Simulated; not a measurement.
Input and command of a calculation (plane waves; scalar-relativistic PAW potentials unless the input names others):

```yaml
crystal:
  lattice:
    - [1.4516668125, -5.5702815385, 0.0]
    - [1.4516668125, 5.5702815385, 0.0]
    - [0.0, 0.0, 4.8111289985]
  atoms:
    - { symbol: Na, position: [0.8326589361, 0.1673410639, 0.75] }
    - { symbol: Na, position: [0.1673410639, 0.8326589361, 0.25] }
    - { symbol: Pd, position: [0.5594293416, 0.4405706584, 0.75] }
    - { symbol: Pd, position: [0.4405706584, 0.5594293416, 0.25] }
basis:
  ecutwfc: 420
kpoints:
  mp_grid: { grid: [16, 16, 10] }
  KSPACING: 60
hamiltonian:
  xc: pbe
scf:
  occupations: { method: gaussian, width: 0.1 }
  max_iter: 50
output:
  forces: true
  eigenvalues: true
  stress: true
```

```bash
dft run input.yaml --threads 1 --pin off --max-ram 2560MiB --backend cpu --events-out ev --progress --plain --runs-dir out
```

Question: What will the program do with this input?

Answer: The program refuses it, because of a keyword of another program (kpoints.KSPACING: not typed → 60). Without that key it is accepted.

Abridged log:
```
Error: YAML parse error: error: line 15 column 3: unknown field `KSPACING`, expected one of mp_grid, list, band_path, initial_grid, further_shifts
  --> <input>:15:3
   |
13 | kpoints:
14 |   mp_grid: { grid: [16, 16, 10] }
15 |   KSPACING: 60
   |   ^ unknown field `KSPACING`, expected one of mp_grid, list, band_path, initial_grid, further_shifts
16 | hamiltonian:
17 |   xc: pbe
   |
```